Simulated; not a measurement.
GaN:
```cif
data_GaN
_chemical_formula_sum 'N1 Ga1'
_space_group_name_H-M_alt 'P 1'
_space_group_IT_number 1
_cell_length_a 3.18042
_cell_length_b 3.18042
_cell_length_c 3.18042
_cell_angle_alpha 60.000
_cell_angle_beta 60.000
_cell_angle_gamma 60.000
loop_
_space_group_symop_operation_xyz
  'x, y, z'
loop_
_atom_site_label
_atom_site_type_symbol
_atom_site_fract_x
_atom_site_fract_y
_atom_site_fract_z
_atom_site_occupancy
N1 N 0.75000 0.75000 0.75000 1
Ga1 Ga 0.00000 0.00000 0.00000 1
```

This is the r²SCAN-relaxed structure.

Problem. All from r²SCAN in a plane-wave PAW code, unless another level is named. Give the largest static χ(2) component.

Solution. 10 pm/V.

Problem. Next, the electronic dielectric constant ε∞ (DFPT)?

Solution. 5.50.

Problem. Give the Bader charges.

Solution. N -1.64, Ga +1.64 e.

Problem. Predict the static dielectric constant ε0 (ions relaxed, cell fixed).

Solution. 9.95.

Space group F-43m (zinc blende). Symmetry was held in the r²SCAN relaxation; phonons on a q-mesh show no instability. Spin–orbit coupling is left out wherever it is not named.

Potentials: the later of the program's two PAW sets.
